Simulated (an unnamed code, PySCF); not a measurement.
### Question
Find candidates with highest occupied level -17 to -12 eV (r2SCAN/def2-TZVPD, PySCF); vertical ionisation energy (to the doublet) 14 to 20 eV (CCSD(T)/CBS(def2-TZVPPD,def2-QZVPPD), the unnamed code); mean static polarisability 36 to 45 bohr³ (r2SCAN/def2-TZVPD, PySCF).

### Answer
Several could match; the one computed here: 

```json
[
 {"substance": "ClPb+ (SMILES [Cl][Pb+])", "highest occupied level": "-13.72 eV", "vertical ionisation energy (to the doublet)": "17 eV", "mean static polarisability": "41.5 bohr³", "conditions": "gas phase, geometry PBE0-D3(BJ)/def2-TZVP; geometry B3LYP-D3(BJ)/def2-TZVP (unnamed code). Frozen core, no spin-orbit coupling"}
]
```

Stability and synthesis are not judged here.
